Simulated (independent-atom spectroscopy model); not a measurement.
Calculated: angle-resolved photoelectron peak ratio of a uniform film on a substrate, with effective attenuation lengths from TPP-2M inelastic mean free paths (nominal band gaps) corrected for elastic scattering by the single-scattering albedo, Dirac-Hartree-Slater cross sections, magic-angle geometry in the dipole approximation. Angles are from the surface normal. Film CdTe (5.83 g/cm³) on SrTiO₃ (5.12 g/cm³), photon energy 5414.7 eV, peaks Te 2p3/2 (film) and Ti 1s (substrate).

Attenuation lengths: 1.74 nm for the film peak in the film, 0.891 nm for the substrate peak in the film and 0.856 nm in the substrate.

Q: The model is R = R∞·[1 − exp(−d/(L_f cos θ))]/exp(−d/(L_s cos θ)), with L_f and L_s the lengths of the film and substrate peaks in the film, and R∞ = 2.899 the ratio of the two bulk signals. How thick is the film?

```
emission angle (°)  film/substrate ratio
                 0                  12.2
                10                  12.7
                20                  14.3
                30                  17.7
                40                  25.2
                45                  32.2
                50                  44.1
                55                  66.0
```

A: d = 1.7 nm. At normal emission 1 − exp(−d/L_f) = 0.623 and exp(−d/L_s) = 0.148, which gives R ≈ 12.2.
